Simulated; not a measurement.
With PBEsol (plane waves, PAW), MoRu in the rock salt structure (Fm-3m) relaxes to a = 5.043 Å. Ru has 6 nearest neighbours from 2.52 Å (octahedral); Mo has 6 nearest neighbours from 2.52 Å (octahedral). Its formation energy from the elements is 0.95 eV/atom, with no fitted shifts.

Electronic character: metallic (no gap). Gap from PBEsol with spin–orbit coupling: none (metallic).

An equation-of-state fit gives a bulk modulus of 2360 kbar. The relaxed-ion elastic constants in GPa are C11 = 286, C12 = 211, C44 = -27.4. The highest mode at Γ lies at 92 cm⁻¹.

The start of the workflow was typed in or built on a structure type; neither database checked (COD, Materials Project) lists it. Whether it is the stable phase at ambient conditions was not checked. The PBEsol relaxation kept the symmetry of its start. At this level the phase is mechanically unstable. No spin polarisation was allowed. Its formation energy is positive at this level, so the cell may be metastable or incomplete. As this level gives no gap, shear constants depend on the k-mesh and smearing (Fermi–Dirac, 0.1 eV here). As this level gives no gap, phonon frequencies hold no LO–TO term and depend on the k-mesh and smearing (Fermi–Dirac, 0.1 eV here). The references are the lowest solids computed at this level, not always the standard phases. Spin–orbit coupling is left out wherever it is not named.

Potentials: the earlier of the program's two PAW sets. The files were generated under PBE; for other functionals the program regenerates the frozen cores, and for LDA and PBEsol the local potential too.
